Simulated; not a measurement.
## TaAl and its competing phases

Theory: DFT PBE, scalar-relativistic, plane waves, PAW. Settings: cutoff 420 eV, Γ-centred meshes spaced at most about 0.3 Å⁻¹, and about 0.25 Å⁻¹ or finer for metals (2π included), Gaussian smearing. No spin polarisation.

Energies over the elements count from the elements' standard structures at the same level, with no fitted energy shifts.

These are static total energies at zero pressure. These runs have no spin–orbit coupling, which can matter for Ta.

The competitors are the elements and 3 reference phases of this chemical system (from databases or known types: Ta2Al, Ta5Al3, TaAl3), relaxed at the same level; other known phases may be missing.

The candidate was reached from: InTe type (Pm-3m).

```
CELL_PARAMETERS angstrom
3.22454 0.00000 0.00000
0.00000 3.22454 0.00000
0.00000 0.00000 3.22454
ATOMIC_POSITIONS crystal
Ta 0.00000 0.00000 0.00000
Al 0.50000 0.50000 0.50000
```

Task: Into what would it decompose?

Result: Its formation energy is 0.087 eV/atom. The lowest competing mixture at this composition is this:

```
phase         space group             source  share of atoms  ΔE_f (eV/atom)
TaAl3    I4/mmm (No. 139)                COD          0.4000          -0.314
Ta2Al  P4_2/mnm (No. 136)  Materials Project          0.6000          -0.249
```

The mixture lies at -0.275 eV/atom, and the candidate lies 0.36 eV/atom above it. The candidate matches no cell in the subsets of the Crystallography Open Database and the Materials Project at hand. The margin is far too high for a likely synthesis. Shaken at random and relaxed again it fell by 0.31 eV/atom, so it probably isn't a firm minimum. It has the caesium chloride type.
